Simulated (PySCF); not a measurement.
A molecule has these computed properties:

```
Quantity                                                                                           Result
---------------------------------------------------------------------------------------------  ----------
dipole moment (B3LYP/def2-TZVP, PySCF; gas phase, geometry PBE0-D3(BJ)/def2-SVP)                   3.49 D
mean static polarisability (PBE/def2-TZVP, PySCF; gas phase, geometry PBE0-D3(BJ)/def2-SVP)    80.0 bohr³
dipole moment (PBE/def2-TZVP, PySCF; gas phase, geometry PBE0-D3(BJ)/def2-SVP)                     3.47 D
mean static polarisability (B3LYP/def2-TZVP, PySCF; gas phase, geometry PBE0-D3(BJ)/def2-SVP)  76.9 bohr³
orbital gap (PBE/def2-TZVP, PySCF; gas phase, geometry PBE0-D3(BJ)/def2-SVP)                      5.15 eV
highest occupied level (B3LYP/def2-TZVP, PySCF; gas phase, geometry PBE0-D3(BJ)/def2-SVP)        -7.31 eV
highest occupied level (PBE/def2-TZVP, PySCF; gas phase, geometry PBE0-D3(BJ)/def2-SVP)          -6.27 eV
orbital gap (B3LYP/def2-TZVP, PySCF; gas phase, geometry PBE0-D3(BJ)/def2-SVP)                    6.79 eV
```

Problem. Which substance is it?
A. CH6AlClSi (SMILES [CH3][Al]([SiH3])[Cl])
B. CH7GeNSi2 (SMILES [SiH3][C]1=N[SiH2][GeH2]1)
C. CH8AlAs (SMILES [AsH3].[CH3][AlH2])
D. H4AlAsF2 (SMILES [AsH3].[F][AlH][F])

Solution. C, CH8AlAs (SMILES [AsH3].[CH3][AlH2]). The others differ: H4AlAsF2 (SMILES [AsH3].[F][AlH][F]) has mean static polarisability 57.8 bohr³ (PBE/def2-TZVP, PySCF; gas phase, geometry B3LYP-D3(BJ)/def2-SVP) and dipole moment 4.48 D (PBE/def2-TZVP, PySCF; gas phase, geometry B3LYP-D3(BJ)/def2-SVP); CH7GeNSi2 (SMILES [SiH3][C]1=N[SiH2][GeH2]1) has orbital gap 2.72 eV (PBE/def2-TZVP, PySCF; gas phase, geometry ωB97X-D3(BJ)/def2-SVP) and highest occupied level -5.26 eV (PBE/def2-TZVP, PySCF; gas phase, geometry ωB97X-D3(BJ)/def2-SVP); CH6AlClSi (SMILES [CH3][Al]([SiH3])[Cl]) has orbital gap 4.08 eV (PBE/def2-TZVP, PySCF; gas phase, geometry r2SCAN-D4/def2-SVP) and orbital gap 5.57 eV (B3LYP/def2-TZVP, PySCF; gas phase, geometry r2SCAN-D4/def2-SVP).
